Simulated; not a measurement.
Property card for LaI

LaI:
```
LaI
1.0
    3.97472     0.00000     0.00000
   -1.98736     3.44221     0.00000
    0.00000     0.00000     9.79791
La I
2 2
Direct
  0.00000   0.00000   0.50000
  0.00000   0.00000   0.00000
  0.66667   0.33333   0.75000
  0.33333   0.66667   0.25000
```

Space group P6_3/mmc (No. 194), NiAs type; conventional cell a = 3.975 Å, b = 3.975 Å, c = 9.798 Å, α = 90.00°, β = 90.00°, γ = 120.00°.

Method: the unnamed program at the r²SCAN level (PAW). Geometry: relaxed at this level of theory. Other levels are named where they apply.

Cell and energy:

```json
{
 "volume_per_atom": "33.51 Å³",
 "density": "6.59 g/cm³",
 "Formation energy from the elements (no fitted shifts)": "-1.26 eV/atom"
}
```

Electronic structure:

```json
{
  "electronic_character": "metallic (no gap)",
  "Density of states at the Fermi level": "0.39 states/eV per atom (mean over ±0.08 eV)"
}
```

The workflow started from a Materials Project entry (that database holds measured and hypothetical structures alike); the Crystallography Open Database files this formula in space group No. 194, but the cells were not matched. Its standing as an ambient phase is unchecked. Symmetry was held in the r²SCAN relaxation; whether a distortion lowers the energy is not shown. The references are the lowest solids computed at this level, not always the standard phases. Scalar-relativistic: spin–orbit coupling is off unless named, which matters more the heavier the elements.

Potentials: the later of the program's two PAW sets.
